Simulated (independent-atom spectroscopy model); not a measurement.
## Electron backscattering and penetration of GdB₄Os

Material: GdB₄Os, density 10.39 g/cm³ (from a DFT-relaxed cell). Monte Carlo simulation with 6000 electron tracks, free-atom Dirac elastic cross sections and the Joy-Luo stopping power; no straggling, secondaries or channelling.

Beam tilt 45° from the normal.

```tsv
beam (keV)	backscatter coefficient	mean exit energy / beam energy	depth holding 99 % of tracks (nm)	median deposition depth (nm)	radius holding 90 % of exits (nm)
5	0.48	0.75	110	28	57
10	0.50	0.77	300	79	170
50	0.54	0.80	4000	1100	2200
```

Run: 1.4 s of CPU time on 1 thread of Intel(R) Xeon(R) Processor @ 2.60GHz (shared host), peak memory 0.87 GiB.
